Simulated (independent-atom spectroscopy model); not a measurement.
Simulated ion backscattering from a thin film (Rutherford cross sections with L'Ecuyer screening, mean atomic weights, no energy loss or resonances); ideal resolution, and atoms about as light as the ion give no peak. Conditions: 2 MeV ⁷Li ions, scattering angle 150°.

Question: Every element of the compound shows at least one peak. Which elements are present, and in what ratio?

| energy (keV) | relative intensity |
| --- | --- |
| 343 | 16.6 |
| 659 | 5.8 |
| 1238 | 28.5 |
| 1280 | 100.0 |

In this model the signal per atom, relative to the largest, is 0.0621 for the peak at 343, 0.175 for the peak at 659, 0.855 for the peak at 1238, 1.00 for the peak at 1280.

Answer: MgMnCo₃O₈. Assignments: 343 O, 659 Mg, 1238 Mn, 1280 Co. Intensity over signal per atom gives O 16.6/0.0621 ≈ 270, Mg 5.8/0.175 ≈ 33, Mn 28.5/0.855 ≈ 33, Co 100.0/1.00 ≈ 100, in the ratio 8 : 1 : 1 : 3.
